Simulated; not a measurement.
The relaxed structure here is a generated cell of PtSe2: the first start was made by placing the elements on the sites of a structure type, and the end was not matched to a known phase here, so it may be hypothetical. Known forms of PtSe2 include space group No. 164.

The end point of a relaxation of PtSe2. Computed with PBEsol (plane waves to 420 eV, PAW, scalar-relativistic).

```
CELL_PARAMETERS angstrom
      5.42972     0.00000     0.00000
      0.00000     5.42972     0.00000
      0.00000     0.00000     5.42972
ATOMIC_POSITIONS crystal
  Se 0.75000 0.75000 0.75000
  Se 0.75000 0.25000 0.25000
  Se 0.25000 0.75000 0.25000
  Se 0.25000 0.25000 0.75000
  Pt 0.00000 0.00000 0.00000
  Pt 0.50000 0.50000 0.50000
```

Question: Find the space group and the Wyckoff positions (tolerance 0.01 Å).

Answer: Space group Pn-3m, origin choice 1 (No. 224); a = 5.4297 Å, b = 5.4297 Å, c = 5.4297 Å, α = 90.00°, β = 90.00°, γ = 90.00°

```csv
atom,site,symmetry,x,y,z
Se,4c,.-3m,0.7500,0.7500,0.7500
Pt,2a,-43m,0.0000,0.0000,0.0000
```

This is the AFLOW prototype A2B_cP6_224_b_a (C3, as in Cu2O).

Question: Give the shortest distances between elements (the closest pairs, up to four, under 3.6 Å).

Answer: Pt–Se 2.35 Å.

The volume per atom comes out as 26.68 Å³. The band gap is zero (metallic) and the density of states at the Fermi level comes out as about 1.0 states/eV/atom (0.05 eV Fermi–Dirac broadening, 9×9×9 k-mesh).

No spin polarisation in the result. A magnetic state may lie lower.

The run could not lower the symmetry of its start; a shaken copy of this end point relaxes with PBEsol to P1 (No. 1), 0.46 eV/atom lower.
